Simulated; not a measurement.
One crystal and one scan (scan of one atom of the cell) at two levels, r2SCAN (plane waves to 500 eV, PAW, scalar-relativistic) and PBE (plane waves to 420 eV, PAW, scalar-relativistic), each from its own relaxed cell and on its own mesh. The cell shown is that of r2SCAN.

Starting cell, CoPtO2 (delafossite type, space group R-3m):

```
CoPtO2
1.0
    1.41078     0.81451     5.93405
   -1.41078     0.81451     5.93405
    0.00000    -1.62903     5.93405
Pt Co O
1 1 2
Cartesian
  0.00000   0.00000   0.00000
  0.00000   0.00000   8.90108
  0.00000   0.00000   1.99984
  0.00000   0.00000  15.80231
```

In this cell atom 2 (Co, nearest neighbour O at 1.895 Å; its periodic images, 2.8 Å or more away, move with it) is moved by s along Cartesian [111], unit vector (0.577, 0.577, 0.577); all other atoms and the cell stay fixed.

The energy includes the smearing's −TS. CoPtO2 is run without spin polarisation and with no Hubbard U. CoPtO2 was placed on the delafossite prototype; in this space group it isn't among the measured cells at hand, so whether it has been observed is unchecked. CoPtO2 was relaxed with its symmetry unable to fall. Spin-orbit coupling is left out, though Pt is heavy. (PBE) On this mesh the relaxed cell isn't quite at rest: it carries a pressure of -0.2 GPa (compression positive) at the zero of the scan. (r2SCAN) On this mesh the relaxed cell isn't quite at rest: it carries a pressure of -0.1 GPa (compression positive) at the zero of the scan. With partly filled bands, energies and forces of such displacements shift with the k mesh and the smearing. Percentages come from the unrounded values. Both scans cover s from -0.380 to 0.380 Å.

Results of r2SCAN:

```
Quantity                                                                                                                   Value
----------------------------------------------------------------  --------------------------------------------------------------
Lattice constant a (Å)                                                                                                     2.822
Lattice constant c (Å)                                                                                                     17.80
Relaxed volume (Å³/atom)                                                                                                   10.23
Energy at s = 0.380 Å (meV/cell)                                                                                            2152
Force along the line at s = -0.380 Å (eV/Å)                                                                                10.96
Force constant k = d²E/ds² at s = 0 (finite differences) (eV/Å²)                                                           29.88
Symmetry of the curve                                                                              even: the same for both signs
Shape of the curve                                                a single well with its minimum at or next to zero displacement
```

Estimate the PBE values.


```tsv
quantity	PBE	r2SCAN − PBE
Lattice constant a (Å)	2.854	-0.032 (-1.1 %)
Lattice constant c (Å)	17.90	-0.10 (-0.6 %)
Relaxed volume (Å³/atom)	10.52	-0.29 (-2.8 %)
Energy at s = 0.380 Å (meV/cell)	1802	+350 (+19 %)
Force along the line at s = -0.380 Å (eV/Å)	8.46	+2.50 (+29 %)
Force constant k = d²E/ds² at s = 0 (finite differences) (eV/Å²)	26.00	+3.88 (+15 %)
```

r2SCAN gives the higher value for: energy at s = 0.380 Å; force along the line at s = -0.380 Å; force constant k = d²E/ds² at s = 0. r2SCAN gives the lower value for: lattice constant a; lattice constant c; relaxed volume. Both give the same symmetry of the curve: even: the same for both signs. Neither level is exact: the differences show how much the result hangs on the functional.

(A displaced cell: forces are minus the slopes of the energy, force constants its curvatures, and phonons follow from these.)
